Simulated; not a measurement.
The relaxed structure here is a generated cell of Pt: the first start was made by placing the elements on the sites of a structure type, and the end was not matched to a known phase here, so it may be hypothetical. Known forms of Pt include space group No. 225.

One stationary structure of Pt. Space group Im-3m (No. 229), bcc (W type). Computed with PBEsol (plane waves to 420 eV, PAW, scalar-relativistic).

```cif
data_Pt2
_chemical_formula_sum 'Pt2'
_space_group_name_H-M_alt 'Im-3m'
_space_group_IT_number 229
_space_group_name_Hall '-I 4 2 3'
_cell_length_a 3.12148
_cell_length_b 3.12148
_cell_length_c 3.12148
_cell_angle_alpha 90.000
_cell_angle_beta 90.000
_cell_angle_gamma 90.000
loop_
_atom_site_label
_atom_site_type_symbol
_atom_site_symmetry_multiplicity
_atom_site_Wyckoff_symbol
_atom_site_fract_x
_atom_site_fract_y
_atom_site_fract_z
_atom_site_occupancy
Pt1 Pt 2 a 0.00000 0.00000 0.00000 1
```
(The calculation used a cell of 1 atom; values per cell refer to that cell.)

- Volume per atom = 15.21 Å³
- Density = 21.30 g/cm³
- Band gap = no gap (metallic)
- Density of states at the Fermi level = about 1.0 states/eV/atom (0.05 eV Fermi–Dirac broadening, 21×21×21 k-mesh)
- Shortest distances = Pt–Pt 2.70 Å
- k-mesh = 21×21×21

No spin polarisation in the result.

The run could not lose the symmetry of its start, so the end can be a saddle point.

It was reached from a disturbed copy of a P6/mmm (No. 191) cell, against which it lies -0.05 eV/atom.
